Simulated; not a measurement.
Zr in space group P6/mmm (No. 191; Zr on 1b, Zr on 2c) at seven volumes, DFT-PBE+D3(BJ) with PAW potentials, shape and atoms relaxed at each. One row is withheld.

```tsv
V (Å³/atom)	P (GPa)
20.181	11.25
20.846	6.97
21.512	3.25
22.177	0.00
22.842	-2.84
23.508	?
24.173	-7.48
```

Problem. Fit the shown pressures and predict the withheld one.

Solution. P = (3/2)B₀(x^(7/2) − x^(5/2))[1 + (3/4)(B′ − 4)(x − 1)] with x = (V₀/V)^(2/3). Least squares on the six rows gives V₀ = 22.177 Å³/atom, B₀ = 101 GPa, B′ = 3.53. At V = 23.508, x = 0.9619 and P = -5.31 GPa. The run itself gave -5.31 GPa.

This is a known high-pressure phase of the composition, computed here at zero pressure and temperature. The PBE+D3(BJ) relaxation kept the symmetry of its start; its stability against distortions is not shown here. The run is not spin-polarised. The pairwise dispersion correction was not fitted to metals.

Potentials: the later of the program's two PAW sets.
